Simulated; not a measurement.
The relaxed structure here is a generated cell of ZnSnP2: the first start was made by a random draw of sites in a space group, and the end was not matched to a known phase here, so it may be hypothetical.

The end point of a relaxation of ZnSnP$_{2}$. Space group P6/mmm (No. 191). Level of theory: PBE (plane waves to 420 eV, PAW, scalar-relativistic).

Space group P6/mmm (No. 191); a = 4.4273 Å, b = 4.4273 Å, c = 5.4364 Å, α = 90.00°, β = 90.00°, γ = 120.00°

```csv
atom,site,symmetry,x,y,z
P,2c,-6m2,0.3333,0.6667,0.0000
Sn,1b,6/mmm,0.0000,0.0000,0.5000
Zn,1a,6/mmm,0.0000,0.0000,0.0000
```

- Volume per atom = 23.07 Å³
- Density = 4.43 g/cm³
- Band gap = no gap (metallic)
- Density of states at the Fermi level = about 0.53 states/eV/atom (0.05 eV Fermi–Dirac broadening, 12×12×9 k-mesh)
- Shortest distances = P–P 2.56 Å; P–Zn 2.56 Å; Sn–Zn 2.72 Å
- k-mesh = 12×12×9

No spin polarisation in the result.

The run could not lose the symmetry of its start, so the end can be a saddle point.

All atoms sit on sites fixed by symmetry, so only the cell could relax.
